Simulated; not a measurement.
MgS in space group P4/nmm (No. 129; Mg on 2c, S on 2a) under volume change, the unnamed program at the PBE+D3(BJ) level (PAW), shape and atoms relaxed at each volume.

| V (Å³/atom) | E − E(relaxed) (meV/atom) | P (GPa) | gap on the k-mesh (eV) |
|---|---|---|---|
| 22.563 | (withheld) | (withheld) | (withheld) |
| 23.307 | 1.9 | 0.45 | 1.40 |
| 24.051 | 0.4 | 0.20 | 1.51 |
| 24.794 | 0.0 | 0.00 | 1.62 |
| 25.538 | (withheld) | (withheld) | (withheld) |
| 26.282 | 1.3 | -0.27 | 1.84 |
| 27.026 | 2.8 | -0.41 | 1.93 |

Task: What belongs in the gaps?

Result: 
- 22.563, E − E(relaxed) (meV/atom): 4.7
- 22.563, P (GPa): 0.76
- 22.563, gap on the k-mesh (eV): 1.28
- 25.538, E − E(relaxed) (meV/atom): 0.4
- 25.538, P (GPa): -0.17
- 25.538, gap on the k-mesh (eV): 1.73

Task: What does a third-order Birch–Murnaghan fit to the pressures P(V) give for V₀, B₀ and B′? (The shape was relaxed only to a stress tolerance of 0.05 GPa, so a fit to the energies gives a somewhat different B₀ and B′.)

Result: V₀ = 24.80 Å³/atom, B₀ = 6.0 GPa, B′ = 6.1.

Task: How does the gap respond to pressure near equilibrium?

Result: dE_g/d ln V ≈ 3.6 eV, so dE_g/dP = −(dE_g/d ln V)/B₀ ≈ -600 meV/GPa (for the gap sampled on this mesh).

A made-up cell: these elements were put on the sites of a structure type; neither database checked (COD, Materials Project) lists it. COD files the formula under space group No. 225. Whether it is the stable phase at ambient conditions was not checked. The cell was relaxed with PBE+D3(BJ) under the symmetry of its start; whether a distortion lowers the energy is not shown.

Potentials: the earlier of the program's two PAW sets.
